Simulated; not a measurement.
Given:

BaO:
```cif
data_Ba4O4
_chemical_formula_sum 'Ba4 O4'
_space_group_name_H-M_alt 'Fm-3m'
_space_group_IT_number 225
_space_group_name_Hall '-F 4 2 3'
_cell_length_a 5.54400
_cell_length_b 5.54400
_cell_length_c 5.54400
_cell_angle_alpha 90.000
_cell_angle_beta 90.000
_cell_angle_gamma 90.000
loop_
_atom_site_label
_atom_site_type_symbol
_atom_site_symmetry_multiplicity
_atom_site_Wyckoff_symbol
_atom_site_fract_x
_atom_site_fract_y
_atom_site_fract_z
_atom_site_occupancy
Ba1 Ba 4 a 0.00000 0.00000 0.00000 1
O1 O 4 b 0.50000 0.50000 0.50000 1
```
(The calculation used a cell of 2 atoms; values per cell refer to that cell.)

This is the r²SCAN-relaxed structure.

Question: All from the unnamed program at the r²SCAN level (PAW), unless another level is named. Estimate the electronic dielectric constant ε∞ (DFPT).

Answer: 3.88.

Question: And the Born charges (a third of the trace)?

Answer: Ba +2.71, O -2.71 e.

Question: What about the Bader charges?

Answer: Ba +1.48, O -1.48 e.

The r²SCAN relaxation kept the symmetry of its start; phonons on a q-mesh show no instability. Scalar-relativistic: spin–orbit coupling is off unless named, which matters more the heavier the elements.

Potentials: the later of the program's two PAW sets.
